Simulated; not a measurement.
**Question.** Band gap from PBE minus that from PBE+D3(BJ) (eV), each on its own relaxed cell (plane waves, PAW; no spin–orbit coupling, no Hubbard U), over 23 phases of the class «layered and molecular crystals»: what sign and size do you expect?

**Answer.** Mean 0.44 eV, median 0.40 eV, mean absolute 0.44 eV; eight in ten lie between 0.18 and 0.69 eV, and 100 % are above zero.

Some cases that may be named, with their rank among the 23 from the lowest: CdI2, CdI2 type 0.14 eV (rank 2); Bi2Te3, R-3m (Bi on 6c, Te on 3a, Te on 6c) 0.24 eV (rank 4); Te2Mo, P6_3/mmc (Mo on 2c, Te on 4f) 0.37 eV (rank 11); HfS2, CdI2 type 0.40 eV (rank 12); SiSe2, Ibam (Se on 8j, Si on 4a) 0.73 eV (rank 22); WS2, P6_3/mmc (W on 2c, S on 4f) 0.74 eV (rank 23).

The phases are those computed here (of each formula those with measured values and the lowest at some level), not a balanced benchmark, and neither functional is the truth. Pairs that end in unlike spin orders or unlike minima (c/a over 6 % apart, 30 % for weakly bound crystals), magnets with 4f shells, solids of gases and phases set aside for tests are left out.

Relaxed far from the usual cell of the phase: CdI2, CdI2 type with PBE; HfS2, CdI2 type with PBE; SiSe2, Ibam (Se on 8j, Si on 4a) with PBE; WS2, P6_3/mmc (W on 2c, S on 4f) with PBE. Weakly bound layers, chains or molecules computed without a dispersion correction, so cells and soft constants are ill determined: CdI2, CdI2 type with PBE; Bi2Te3, R-3m (Bi on 6c, Te on 3a, Te on 6c) with PBE; HfS2, CdI2 type with PBE; Te2Mo, P6_3/mmc (Mo on 2c, Te on 4f) with PBE; SiSe2, Ibam (Se on 8j, Si on 4a) with PBE; WS2, P6_3/mmc (W on 2c, S on 4f) with PBE. All cells were relaxed under the symmetry of their starts (and spin orders); stability against distortions was not tested throughout. Named crystals with no word on spin ran without spin polarisation. Scalar-relativistic: spin–orbit coupling is off unless named, which matters more the heavier the elements.

Potentials: the later of the program's two PAW sets.

The program is a plane-wave DFT code.
